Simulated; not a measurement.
Total density of states per atom from DFT-PBE with PAW potentials, in 0.25 eV bins, energy from the Fermi level:

```
E (eV) | states/eV/atom
    -7.85 | # 0.14
    -7.60 | # 0.17
    -7.35 | # 0.21
    -7.10 | # 0.29
    -6.85 | #### 0.72
    -6.60 | ##### 1.05
    -6.35 | #### 0.90
    -6.10 | # 0.25
    -5.85 | ### 0.52
    -5.60 | #################### 3.95
    -5.35 | ############################## 6.04
    -5.10 | ############ 2.40
    -4.85 | ################## 3.69
    -4.60 | ###### 1.16
    -4.35 | ## 0.43
    -4.10 | ## 0.34
    -3.85 | # 0.30
    -3.60 | # 0.26
    -3.35 | # 0.23
    -3.10 | # 0.23
    -2.85 | ## 0.38
    -2.60 | ## 0.37
    -2.35 | ## 0.34
    -2.10 | ## 0.32
    -1.85 | ## 0.37
    -1.60 | ## 0.40
    -1.35 | ## 0.38
    -1.10 | ## 0.38
    -0.85 | ## 0.37
    -0.60 | ## 0.38
    -0.35 | ## 0.39
    -0.10 | ## 0.39
     0.15 | ## 0.41
     0.40 | ## 0.42
     0.65 | ## 0.46
     0.90 | ### 0.51
     1.15 | ### 0.51
     1.40 | ## 0.48
     1.65 | ## 0.47
     1.90 | ## 0.44
     2.15 | ## 0.43
     2.40 | ## 0.41
     2.65 | ## 0.39
     2.90 | ## 0.37
     3.15 | ## 0.36
     3.40 | ## 0.37
     3.65 | ## 0.37
     3.90 | ## 0.37
     4.15 | ## 0.37
     4.40 | ## 0.40
     4.65 | ## 0.44
```

Pick the material that matches.
A) BeS, rock salt
B) AlAg, rock salt
C) MoN, rock salt
D) GaSb, rock salt

B, AlAg, rock salt. Within 0.5 eV of the Fermi level: Al 3p 57 %, Al 3s 20 %, Ag 5s 10 %, Ag 4d 7 %. Projections are on Löwdin-orthogonalised atomic valence shells; empty p or d shells of many metals are not among them.

Space group Fm-3m (rock salt). The start of the workflow was typed in or built on a structure type; neither database checked (COD, Materials Project) lists it. Its standing as an ambient phase is unchecked. Symmetry was held in the PBE relaxation; its stability against distortions is not shown here. No spin polarisation was allowed. The volume moved by 24 % from the start of the relaxation. Its formation energy is positive at this level, so the cell may be metastable or incomplete. Scalar-relativistic: spin–orbit coupling is off unless named, which matters more the heavier the elements.

Potentials: the earlier of the program's two PAW sets.
